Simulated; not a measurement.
# PaSb in the CsCl-type structure

Method: PBE, scalar-relativistic; collinear spin; PAW, 420 eV, Γ-centred 10×10×10 mesh, 0.05 eV Gaussian smearing; PAW files: the program's generated set soft_2.

```
Pa Sb
1.0
     3.71721    0.00000    0.00000
     0.00000    3.71721    0.00000
     0.00000    0.00000    3.71721
Pa Sb
1 1
Direct
  0.00000 0.00000 0.00000
  0.50000 0.50000 0.50000
```

This is a trial structure: such lanthanide and actinide compounds mostly take the rock-salt structure.

Magnetic state: non-magnetic, site spin moments none.

The cell is relaxed to zero pressure at this level.

Path: Γ–X–M–Γ–R–X | R–M, with Γ = (0.000, 0.000, 0.000), X = (0.000, 0.500, 0.000), M = (0.500, 0.500, 0.000), R = (0.500, 0.500, 0.500) in reciprocal vectors of the calculation's cell.

Task: Is it a metal or an insulator, and if it has a gap, where are the band edges on this path?

Result: A metal: bands cross the Fermi level.

Levels between -5 and 3 eV from the Fermi level at the path's named points (both spins alike):
| point | below E_F (eV) | above E_F (eV) |
| --- | --- | --- |
| Γ | -1.64 -1.64 -0.60 -0.60 -0.60 | 0.42 0.42 0.42 0.73 2.75 2.75 2.75 |
| X | -1.32 -1.32 -0.77 -0.21 | 0.29 0.51 0.51 0.59 1.09 1.09 |
| M | -2.61 -2.61 -1.33 -0.70 | 0.39 0.39 1.05 1.05 1.06 1.12 1.59 1.59 |
| R | -4.79 -4.79 -4.79 | 0.51 0.51 0.51 0.96 0.96 0.96 1.24 |

Scalar-relativistic only: spin–orbit splittings of the heavy atoms' levels are missing.

Run time: the run behind this (2 atoms in its input, 2 SCF iterations) took 72 s (wall time) on 2 threads (processor not recorded). The program was a development build.
